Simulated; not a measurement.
The relaxed structure here is a generated cell of Ni: the first start was made by placing the elements on the sites of a structure type, and the end was not matched to a known phase here, so it may be hypothetical. Known forms of Ni include space group No. 225.

The end point of a relaxation of Ni. Space group P6/mmm (No. 191). All values below come from r2SCAN (plane waves to 500 eV, PAW, scalar-relativistic).

```xyz
3
Lattice="3.9380 0.0000 0.0000 -1.9690 3.4104 0.0000 0.0000 0.0000 2.3979" Properties=species:S:1:pos:R:3 pbc="T T T"
Ni     0.0000     0.0000     0.0000
Ni     0.0000     2.2736     1.1989
Ni     1.9690     1.1368     1.1989
```

For Ni, the volume per atom comes out as 10.73 Å³ and the band gap is no gap (metallic). The density of states at the Fermi level is about 1.3 states/eV/atom (0.05 eV Fermi–Dirac broadening, 14×14×19 k-mesh) and the magnetic moment is net 0.71 μB/atom, ferromagnetic. The shortest distances is Ni–Ni 2.27 Å and the k-mesh is 14×14×19.

Spin state reached: ferromagnetic (net 0.71 μB/atom), from parallel starting moments; other spin orders were not run from this start. r2SCAN tends to overstate moments in metals. The program's look for a lower electronic state was skipped, cut short or left open in this run.

The run could not lose the symmetry of its start: the end is stationary, and may be a saddle point rather than a minimum.

All atoms sit on sites fixed by symmetry, so only the cell could relax.
